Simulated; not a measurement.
## FePb: forces and stress

Structure: FePb in a generated model structure, strained or displaced out of its symmetry, 4 atoms, 29.55 Å³ an atom.

Lattice in Å, fractional positions:
```yaml
crystal:
  lattice:
    - [-6.23186, -0.01841, 6.24528]
    - [-0.00538, 3.15937, 3.10805]
    - [-3.03080, 3.08883, 0.07593]
  atoms:
    - { symbol: Pb, position: [0.16117, 0.12733, 0.49650] }
    - { symbol: Fe, position: [0.25633, 0.35262, 0.85541] }
    - { symbol: Pb, position: [0.66117, 0.12733, 0.49650] }
    - { symbol: Fe, position: [0.75633, 0.35262, 0.85541] }
```

DFT with all electrons, full-potential LAPW; PBE, scalar-relativistic, point nuclei, basis target 0.25 meV an atom. Sampling: 1×2×2 (shift 0.5, 0.5, 0.5) k-points, Fermi–Dirac smearing of 0.15 eV. Collinear spin, started from 0, 4, 0, 4 μB on the atoms as listed. This is a sparse mesh, and the values belong to it. The magnetic state is the lowest met from this start; another order may lie lower. The program notes that another magnetic order may lie lower. Atoms are numbered as listed.

(1) What forces and stress does this run give? Where do the moments end?

Results:

(1) 
| atom | Fx (eV/Å) | Fy (eV/Å) | Fz (eV/Å) |
| --- | --- | --- | --- |
| Pb1 | -2.778 | 2.776 | -2.799 |
| Fe2 | 2.778 | -2.776 | 2.798 |
| Pb3 | -2.778 | 2.776 | -2.799 |
| Fe4 | 2.778 | -2.776 | 2.798 |

Pressure 5.54 GPa; stress xx yy zz yz xz xy (GPa, compression positive): 6.58 5.19 4.85 -6.76 8.24 -12.60.

Absolute spin moment 5.96 μB a cell, net 4.59; in the spheres Pb1 -0.07, Fe2 2.46, Pb3 -0.07, Fe4 2.46.

The PBE single point behind this (4 atoms in its input) took 3.3 min (wall time) on one thread (processor not recorded). The command was `dft run in.yaml --backend cpu --pin off --plain --threads 1 --events-out e.ndjson --runs-dir o`. The host was shared with other jobs. The program was a development build.
